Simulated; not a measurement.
ZrO2:
```xyz
24
Lattice="5.0713 0.0000 0.0000 0.0000 10.0443 0.0000 0.0000 0.0000 5.2486" Properties=species:S:1:pos:R:3 pbc="T T T"
Zr     3.8164     3.8638     5.0652
Zr     1.2549     6.1805     0.1834
Zr     3.7905     6.1805     2.4409
Zr     1.2808     3.8638     2.8077
Zr     1.2808     1.1584     0.1834
Zr     3.7905     8.8859     5.0652
Zr     1.2549     8.8859     2.8077
Zr     3.8164     1.1584     2.4409
O      3.1844     2.9141     3.2801
O      1.8869     7.1301     1.9684
O      4.4226     7.1301     0.6558
O      0.6487     2.9141     4.5927
O      0.6487     2.1080     1.9684
O      4.4226     7.9363     3.2801
O      1.8869     7.9363     4.5927
O      3.1844     2.1080     0.6558
O      5.0596     4.7955     1.3710
O      0.0117     5.2488     3.8775
O      2.5473     5.2488     3.9953
O      2.5240     4.7955     1.2532
O      2.5240     0.2267     3.8775
O      2.5473     9.8176     1.3710
O      0.0117     9.8176     1.2532
O      5.0596     0.2267     3.9953
```

Relaxed with PBEsol. Special points in fractions of this cell's reciprocal vectors: Γ (0.000, 0.000, 0.000); X (0.500, 0.000, 0.000); S (0.500, 0.500, 0.000); Y (0.000, 0.500, 0.000); Z (0.000, 0.000, 0.500); U (0.500, 0.000, 0.500); R (0.500, 0.500, 0.500); T (0.000, 0.500, 0.500).

Task: List the band energies nearest the valence-band maximum at these points for plane-wave PAW PBEsol.

Result: In eV from the valence-band maximum; about four levels below and three above (degenerate sets whole), none deeper than 8.9 eV; points with the same levels are listed once.

```json
[
 {"k": "Γ", "below": "-0.19 -0.11 -0.02 -0.01", "above": "3.87 4.41 4.49"},
 {"k": "X", "below": "-0.21 -0.21 -0.16 -0.16", "above": "3.81 3.81 4.50 4.50"},
 {"k": "S", "below": "-0.23 -0.23 -0.23 -0.23", "above": "4.09 4.09 4.09 4.09"},
 {"k": "Y", "below": "-0.11 -0.11 -0.05 -0.05", "above": "4.15 4.15 4.32 4.32"},
 {"k": "Z", "below": "-0.38 -0.38 -0.28 -0.28", "above": "4.34 4.34 4.65 4.65"},
 {"k": "U", "below": "-0.49 -0.49 -0.49 -0.49", "above": "4.14 4.14 4.14 4.14"},
 {"k": "R", "below": "-0.61 -0.61 -0.61 -0.61", "above": "4.31 4.31 4.31 4.31"},
 {"k": "T", "below": "-0.40 -0.40 -0.40 -0.40", "above": "4.38 4.38 4.38 4.38"}
]
```

Space group Pbca. The workflow started from a Materials Project entry (that database holds measured and hypothetical structures alike); the Crystallography Open Database copy checked does not list it. It is not the phase usual at ambient conditions (space group No. 14). The PBEsol relaxation kept the symmetry of its start; whether a distortion lowers the energy is not shown. No spin polarisation was allowed. Scalar-relativistic: spin–orbit coupling is off unless named, which matters more the heavier the elements.

Potentials: the earlier of the program's two PAW sets. The files were generated under PBE; for other functionals the program regenerates the frozen cores, and for LDA and PBEsol the local potential too.
